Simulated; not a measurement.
Input file for the unnamed code:

Unnamed-code input:
```yaml
crystal:
  lattice:
    - [-1.9774447351, 1.9774447351, 8.7266146618]
    - [1.9774447351, -1.9774447351, 8.7266146618]
    - [1.9774447351, 1.9774447351, -8.7266146618]
  atoms:
    - { symbol: Zr, position: [0.8816226677, 0.8816226677, 0.0] }
    - { symbol: Zr, position: [0.1183773323, 0.1183773323, 0.0] }
    - { symbol: Ga, position: [0.0, 0.5, 0.5] }
    - { symbol: Ga, position: [0.5, 0.0, 0.5] }
    - { symbol: Ga, position: [0.75, 0.25, 0.5] }
    - { symbol: Ga, position: [0.25, 0.75, 0.5] }
    - { symbol: Ga, position: [0.6234070952, 0.6234070952, 0.0] }
    - { symbol: Ga, position: [0.3765929048, 0.3765929048, 0.0] }
kpoints:
  mp_grid: { grid: [15, 15, 15] }
hamiltonian:
  xc: r2scan
  pseudopotentials: { paw: { folder: ./paw }, kind: paw }
scf:
  occupations: { method: gaussian, width: 0.1 }
relax:
  f_tol: 0.01
  max_steps: 60
  cell: { stress_tol: 0.015 }
output: { eigenvalues: true }
```

Output (shortened):

```
Relaxation: its limit of steps is 60 (relax.max_steps)
basis.fft_grid_basis auto: the FFT boxes are laid along the combinations [[1, 0, 1], [0, 1, 1], [0, 0, 1]] of the cell's own vectors, 3.955, 3.955 and 9.164 Å …
Pseudopotentials: kind: paw
Pseudopotential: Zr, paw, valence charge 12
Pseudopotential: Ga, paw, valence charge 13
Functional definition: r2SCAN
Crystal: 8 atoms, lattice volume = 136.494 Å³
Basis set: ecut = 500 eV, 3455 PW (Γ), FFT grids on a1+a3, a2+a3, a3, exchange–correlation on 120×120×288 points (64 copies of the dense FFT grid, shifted against one another)
Bands: 62, of which v1, the nominal top of the filled ones, is band 51 counted from 1 (50 counted from 0)
Symmetry: 16 space group operations
Space group: I4/mmm (ITA 139), of the structure as read, at distance tolerance 5.1e-5 Å
k-points: 288 of 3375
PAW frozen core: Zr, regenerated for the run's functional
PAW frozen core: Ga, regenerated for the run's functional
Initial density: superposition of atomic densities (chi_scale 0.1, normalization cell, long waves kept (reshape's long-wave potential 0.03 eV rms))
Initial wavefunctions: pseudopotential atomic-orbital guess
Eigensolver: davidson
Functional: x = r2scan, c = r2scan; τ floored in thin density (d = 2e-4 eV/Å³)
all-band conjugate gradients solve this SCF's bands
SCF 1 converged in 11 iterations: F = -31135.929649 eV  dr2 = 1.92e-8
relax step   1: F+E_penalty+E_count = -31135.92964915 eV  Δ(F+E_penalty+E_count) = +0.000e0 eV  max|allowed force component| = 1.390e-2 eV/Å  Δτ_max = 0.0000 Å  P = -0.010 GPa  Ω = 136.494 Å³  (11 SCF iters, dr2 threshold 1.00e-7 eV, accepted)
density extrapolation: transplant  |δρ|_rms = 3.974e-2 e/Å³  SAD shift = 1.947e-2 e/Å³
Crystal: 8 atoms, lattice volume = 136.507 Å³
Initial density: handed on by an earlier stage of this run
Initial wavefunctions: those handed on with the density
SCF 2 converged in 8 iterations: F = -31135.929732 eV  dr2 = 3.32e-9
relax step   2: F+E_penalty+E_count = -31135.92973195 eV  Δ(F+E_penalty+E_count) = -8.280e-5 eV  max|allowed force component| = 2.598e-3 eV/Å  Δτ_max = 0.0042 Å  P = -0.012 GPa  Ω = 136.507 Å³  energy of the carried Pulay correction = -6.668e-6 eV  (8 SCF …
density extrapolation: transplant  |δρ|_rms = 3.974e-2 e/Å³  SAD shift = 2.573e-3 e/Å³
Crystal: 8 atoms, lattice volume = 136.477 Å³
SCF 3 converged in 6 iterations: F = -31135.929771 eV  dr2 = 2.72e-9
relax step   3: F+E_penalty+E_count = -31135.92977113 eV  Δ(F+E_penalty+E_count) = -3.918e-5 eV  max|allowed force component| = 4.709e-3 eV/Å  Δτ_max = 0.0005 Å  P = +0.008 GPa  Ω = 136.477 Å³  energy of the carried Pulay correction = +8.985e-6 eV  (6 SCF …
Crystal: 8 atoms, lattice volume = 136.477 Å³
Initial wavefunctions: pseudopotential atomic-orbital guess (no wavefunctions were taken with the density)
SCF 4 converged in 6 iterations: F = -31135.929766 eV  dr2 = 2.91e-12
relax step   4: F+E_penalty+E_count = -31135.92976610 eV  Δ(F+E_penalty+E_count) = +5.036e-6 eV  max|allowed force component| = 4.737e-3 eV/Å  Δτ_max = 0.0000 Å  P = +0.008 GPa  Ω = 136.477 Å³  stress off target by 1.39e-2 GPa  SCF on the basis re-selected at …
SCF converged after 6 iterations
Stability not checked: this state was not tested for a lower state beside it, because too few of the mixer's solves of this state at the end of the SCF gave a …
Free energy (F): -31135.929766 eV
Harris-Foulkes:  -31135.929766 eV  (|F-HF|=1.09e-11)
Internal energy: -31135.920663 eV  (E = F + TS)
E sigma→0 (E₀):  -31135.925215 eV
Entropy (-TS):   -0.009103 eV (-1.138 meV/atom)
Fermi energy:    13.395809 eV
--- Per-component energies (eV) ---
  E_band       = -222.800485
  E_kinetic    = 1304.281256
  E_local      = -8097.817619  (includes V_loc(G=0)·N_el)
  E_nonlocal   = -406.545643
  E_hartree    = 5193.839334
  E_xc         = -646.647840
  E_vxc        = -757.601448  (∫ρ·V_xc dr)
  E_paw        = -17986.235483  (= ΣΔE_a)
  E_vpaw       = -2696.181872  (= ΣTr[D̂ρ^β])
  E_aug_tail   = 0.000191  (compensation charges beyond the density's cutoff)
  E_vtau       = 43.385989  (kinetic-family band-sum trace: ∫τ·v_τ [+ j·A + Jᵃ·Aᵃ] dr)
  E_ewald      = -10492.546983
  E_core_change = -4.247876  (= ΣΔE_core)
  E_smearing   = -0.009103  (= −TS)
  E_closure    =  0.000000  (closes the sum)
  Σ components = -31135.929766   (vs F -31135.929766, Δ=0.00e0)
--- Forces (eV/Å), atoms counted from 1 ---
  atom   1  Zr     0.00000000     0.00000000     0.00473681
  atom   2  Zr     0.00000000     0.00000000    -0.00473681
  atom   3  Ga     0.00000000     0.00000000     0.00000000
  atom   4  Ga     0.00000000     0.00000000     0.00000000
  atom   5  Ga     0.00000000     0.00000000     0.00000000
  atom   6  Ga     0.00000000     0.00000000     0.00000000
  atom   7  Ga     0.00000000     0.00000000    -0.00039574
  atom   8  Ga     0.00000000     0.00000000     0.00039574
  max |Σ_I F_I| component: 2.17e-19 eV/Å
--- Stress (GPa, compression-positive) ---
        0.005540       0.000000       0.000000
        0.000000       0.005540       0.000000
        0.000000       0.000000       0.013912
  P = ⅓ Tr σ = 0.0083 GPa (0.083 kbar)
  The stress holds the Pulay correction. Without it, at fixed plane waves, as pw.x and ABINIT print it: P = -0.0736 GPa
  The stress includes an estimate of the error left by incomplete SCF convergence (largest component  0.0000 GPa …
--- Band table (eV; the first three rows and the last of 288) ---
  k-point 0: bands = ["-37.3413", "-37.3399", "-14.7621", "-14.7186", "-14.7130", "-14.7130", "-14.7125", "-14.7125", "-2.4871", "-2.4219", "-2.3546", "-2.3546", "-2.3464", "-2.3283", "-2.2777", "-2.2416", "-2.2416", "-2.2095", "-2.2026", "-2.1562", …
  k-point 1: bands = ["-37.3409", "-37.3396", "-14.7608", "-14.7182", "-14.7181", "-14.7172", "-14.7166", "-14.7159", "-2.4769", "-2.4133", "-2.3544", "-2.3481", "-2.3369", "-2.3207", "-2.2678", "-2.2406", "-2.2392", "-2.2017", "-2.1947", "-2.1522", …
  k-point 2: bands = ["-37.3399", "-37.3386", "-14.7572", "-14.7318", "-14.7299", "-14.7268", "-14.7256", "-14.7167", "-2.4519", "-2.3880", "-2.3529", "-2.3295", "-2.3144", "-2.2968", "-2.2413", "-2.2360", "-2.2316", "-2.1843", "-2.1706", "-2.1659", …
  k-point 287: bands = ["-37.3410", "-37.3398", "-14.7560", "-14.7240", "-14.7176", "-14.7166", "-14.7130", "-14.7123", "-2.4814", "-2.4215", "-2.3714", "-2.3695", "-2.3420", "-2.3217", "-2.2569", "-2.2314", "-2.2218", "-2.1766", "-2.1763", "-2.1338", …
  band table: 62 of 62 bands, residual norms ≤ 1.0e-3 eV
--- Relaxed structure (3 steps of the walk, 3 accepted, 1 SCFs on fresh bases) ---
  F+E_penalty+E_count = -31135.92976610 eV   max|allowed force component| = 4.737e-3 eV/Å   (the final SCF, on the basis selected at the relaxed cell)
to start a new deck from the relaxed geometry:
  cell:  # Å, volume = 136.4767 Å³
    - [-1.976731510148346, 1.976731510148346, 8.731788440314004]
    - [1.976731510148346, -1.976731510148346, 8.731788440314004]
    - [1.976731510148346, 1.976731510148346, -8.731788440314004]
  atoms:
    - { symbol: Zr, position: [0.8815346390262246, 0.8815346390262246, 0.0] }
    - { symbol: Zr, position: [0.11846536097377525, 0.11846536097377525, 0.0] }
    - { symbol: Ga, position: [0.0, 0.5, 0.5] }
    - { symbol: Ga, position: [0.5, 0.0, 0.5] }
    - { symbol: Ga, position: [0.75, 0.24999999999999994, 0.49999999999999994] }
    - { symbol: Ga, position: [0.24999999999999994, 0.75, 0.49999999999999994] }
    - { symbol: Ga, position: [0.6231371300697759, 0.6231371300697759, 0.0] }
    - { symbol: Ga, position: [0.3768628699302243, 0.3768628699302243, 0.0] }
```

Cost: around 27 core-minutes (rough) on shared cores.

The workflow started from a Materials Project entry (that database holds measured and hypothetical structures alike); the Crystallography Open Database files this formula in space group No. 139, but the cells were not matched. Whether it is the stable phase at ambient conditions was not checked. The cell was relaxed with r²SCAN under the symmetry of its start; its stability against distortions is not shown here. No spin polarisation was allowed. Scalar-relativistic: spin–orbit coupling is off unless named, which matters more the heavier the elements.

Potentials: the earlier of the program's two PAW sets. The files were generated under PBE; for other functionals the program regenerates the frozen cores, and for LDA and PBEsol the local potential too.

The unnamed code is a plane-wave DFT program.
